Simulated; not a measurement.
LaSi$_{2}$Ni$_{2}$:
```xyz
5
Lattice="-2.0600 2.0600 4.8443 2.0600 -2.0600 4.8443 2.0600 2.0600 -4.8443" Properties=species:S:1:pos:R:3 pbc="T T T"
La     0.0000     0.0000     0.0000
Si     0.0000     0.0000     6.1331
Si     0.0000     0.0000     3.5555
Ni     2.0600     0.0000     2.4222
Ni     0.0000     2.0600     2.4222
```

Relaxed with PBE. Special points in fractions of this cell's reciprocal vectors: Γ (0.000, 0.000, 0.000); X (0.000, 0.000, 0.500); P (0.250, 0.250, 0.250); N (0.000, 0.500, 0.000); M (0.500, 0.500, -0.500); S (0.295, 0.705, -0.295); S0 (-0.295, 0.295, 0.295); R (-0.090, 0.090, 0.500); G (0.500, 0.500, -0.090).

Problem. List the band energies nearest the Fermi level at these points for the unnamed program at the PBE level (PAW).

Solution. In eV from the Fermi level; about four levels below and three above (degenerate sets whole), none deeper than 8.9 eV; points with the same levels are listed once.

```json
[
 {"k": "Γ", "below": "-1.30 -1.30 -1.30 -0.79 -0.49", "above": "1.39 1.39 1.91"},
 {"k": "X", "below": "-1.26 -0.50 -0.47 -0.45", "above": "2.22 2.53 2.75"},
 {"k": "P", "below": "-0.83 -0.83 -0.47 -0.47", "above": "1.90 2.65 2.65"},
 {"k": "N", "below": "-1.84 -1.58 -1.20 -0.15", "above": "1.21 1.34 1.64"},
 {"k": "M", "below": "-1.34 -0.79 -0.71 -0.71", "above": "0.34 0.92 2.30"},
 {"k": "S", "below": "-1.75 -1.75 -0.10 -0.03", "above": "0.14 1.83 2.03"},
 {"k": "R", "below": "-0.83 -0.62 -0.47 -0.33", "above": "2.23 2.51 2.72"}
]
```

Space group I4/mmm. The first step of the workflow began from a Materials Project structure, measured or hypothetical; the Crystallography Open Database files this formula in space group No. 139, but the cells were not matched. Whether it is the stable phase at ambient conditions was not checked. The cell was relaxed with PBE under the symmetry of its start; whether a distortion lowers the energy is not shown. The run is not spin-polarised. Scalar-relativistic: spin–orbit coupling is off unless named, which matters more the heavier the elements.

Potentials: the earlier of the program's two PAW sets.
